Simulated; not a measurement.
# Substitution series in the cubic perovskite structure

Candidates compared on computed values. All rows share the structure (cubic perovskite) and keep F, K fixed, while the element on the remaining site is varied. Ratios to the reference expose how stiffness follows bond length.

The reference row is KMgF3.

**Data**

Levels of theory: bond length, volume per atom: r²SCAN, relaxed cell; bulk modulus, shear modulus: r²SCAN, elastic tensor, Hill average; gap: r²SCAN.

Model: ln(d/d_ref), a natural logarithm; ln(K/K_ref), a natural logarithm; relative value = row/reference.

```tsv
crystal	shortest bond (Å)	V (Å³/atom)	K (GPa)	G (GPa)	gap (eV)	ln(d/d_ref)	ln(K/K_ref)	K (relative)
KMgF3 (cubic perovskite), reference	1.990	12.62	78.1	51.4	8.30	0.000	0.000	1.00
KCaF3 (cubic perovskite)	2.208	17.22	54.8	28.0	7.14	0.104	−0.354	0.70
KZnF3 (cubic perovskite)	2.023	13.25	84.6	39.9	4.64	0.016	0.080	1.08
KMnF3 (cubic perovskite)	2.088	14.56	72.1	31.4	3.31	0.048	−0.080	0.92
```

Not checked to be the ambient phase: KMnF3 (cubic perovskite). No claim is made that these are known or stable phases: KCaF3 (cubic perovskite). Magnetic states: KMnF3 (cubic perovskite) antiferromagnetic, the lowest of the collinear orders tried. No Hubbard U is applied to KMnF3 (cubic perovskite); semilocal functionals delocalise d and f states too much, which shrinks gaps and can make false metals. Spin–orbit coupling is left out unless named.

**Worked example**

For KMnF3 (cubic perovskite), step by step:

1. ln(d/d_ref): ln(2.088/1.990) = 0.048
2. ln(K/K_ref): ln(72.1/78.1) = −0.080
3. relative bulk modulus: 72.1/78.1 = 0.92

**Result**

In order of relative bulk modulus, highest first: KZnF3 (1.08 ± 0.054), KMgF3 (1.00 ± 0.050), KMnF3 (cubic perovskite) (0.92 ± 0.046), KCaF3 (cubic perovskite) (0.70 ± 0.035). The ± follows from allowances picked for this note (bulk modulus 5 %), carried to first order and added in quadrature, each row's own inputs moving alone; ≈ joins neighbours closer than their two ± added in quadrature.

**Caveats**

Members need not be the stable phase of their formula. Rows are a sample of the computed members of this series, without regard to agreement with measurement. Limits of the draw: no layered crystals, gaps over 0.2 eV where gaps are compared; for moduli and speeds, an anisotropy index under 2.5, no layered crystals. As a rule kept out of such tables: 4f compounds, cells found unstable in the tests at hand, cells close to a higher symmetry, and runs set to a pressure or over 12 % in volume from the crystal's fullest run.
